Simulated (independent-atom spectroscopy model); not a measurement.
Model calculation of the refractive index n = 1 − δ + i β from Henke atomic scattering factors, independent atoms; the tables cover 30 eV to 30 keV.

The intended calculation: SmI₃, density 4.008 g/cm³, photon energy 17479.3 eV.

Problem. This was typed. What does the program do?

```yaml
formula: SmI3
density: 0.4008   # g/cm3
photon_energy: 17479.3   # eV
```

Solution. It runs and returns δ = 2.254e-07, β = 9.428e-09. The density was typed ten times too small, and δ and β scale with it. The sound input gives δ = 2.254e-06 and β = 9.428e-08.
